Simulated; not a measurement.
Starting cell, MoP (WC type, space group P-6m2):

```yaml
crystal:
  lattice:
    - [3.20627, 0.00000, 0.00000]
    - [-1.60314, 2.77671, 0.00000]
    - [0.00000, 0.00000, 3.17380]
  atoms:
    - { symbol: Mo, position: [0.00000, 0.00000, 0.00000] }
    - { symbol: P, position: [0.66667, 0.33333, 0.50000] }
```

Scan: atom 1 (Mo, nearest neighbour P at 2.438 Å; its periodic images, 3.2 Å or more away, move with it) is displaced along Cartesian x, direction (1.000, 0.000, 0.000) in Cartesian axes, by s. The other atoms stay.

Computed with PBEsol (plane waves to 420 eV, PAW, scalar-relativistic). k mesh 13×13×12 (Γ-centred), Fermi-Dirac smearing 0.05 eV. Energies are smeared free energies. With partly filled bands, energies and forces of such displacements shift with the k mesh and the smearing. MoP is run without spin polarisation. MoP was relaxed with its symmetry unable to fall. The zero of ΔE is the undisplaced structure.

The scan covers s from -0.240 to 0.240 Å in 11 points.

Question: Is the energy the same for equal positive and negative displacements?

Answer: Even: the same for both signs. With its periodic images moving along, the atom's site symmetry in this cell is -6m2.

Question: What is the force constant k = d²E/ds² of this move at s = 0?

Answer: 14.4 eV/Å².

(For displaced atoms, the force is minus the slope of the energy, and its curvature is a force constant, which sets phonon frequencies.)
